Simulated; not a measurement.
BaS2:
```cif
data_Ba4S8
_chemical_formula_sum 'Ba4 S8'
_space_group_name_H-M_alt 'C2/c'
_space_group_IT_number 15
_space_group_name_Hall '-C 2yc'
_cell_length_a 9.31127
_cell_length_b 4.80801
_cell_length_c 9.09262
_cell_angle_alpha 90.000
_cell_angle_beta 117.963
_cell_angle_gamma 90.000
loop_
_atom_site_label
_atom_site_type_symbol
_atom_site_symmetry_multiplicity
_atom_site_Wyckoff_symbol
_atom_site_fract_x
_atom_site_fract_y
_atom_site_fract_z
_atom_site_occupancy
Ba1 Ba 4 e 0.00000 0.13993 0.75000 1
S1 S 8 f 0.16069 0.64364 0.02075 1
```
(The calculation used a cell of 6 atoms; values per cell refer to that cell.)

Relaxed at zero pressure with DFT-PBE with PAW potentials.

Q: The volume is raised by 6 % and shape and atoms relax at that volume. What pressure results, and how do the axes share the change?

A: -1.7 GPa; a 2.1 %, b 2.2 %, c 2.0 %; the energy rises by 10 meV/atom.

Q: Give the new structure.

A: 
Space group C2/c (No. 15); a = 9.5025 Å, b = 4.9140 Å, c = 9.2739 Å, α = γ = 90.00°, β = 118.35°

```json
[
 {"atom": "Ba", "site": "4e", "symmetry": "2", "x": "0.0000", "y": "0.1399", "z": "0.7500"},
 {"atom": "S", "site": "8f", "symmetry": "1", "x": "0.1618", "y": "0.6449", "z": "0.0192"}
]
```

The phase is kept; no other phase was compared at this pressure.

The workflow started from an entry of the Crystallography Open Database (COD). Whether it is the stable phase at ambient conditions was not checked. Symmetry was held in the PBE relaxation; whether a distortion lowers the energy is not shown. Spin–orbit coupling is left out wherever it is not named.

Potentials: the later of the program's two PAW sets.
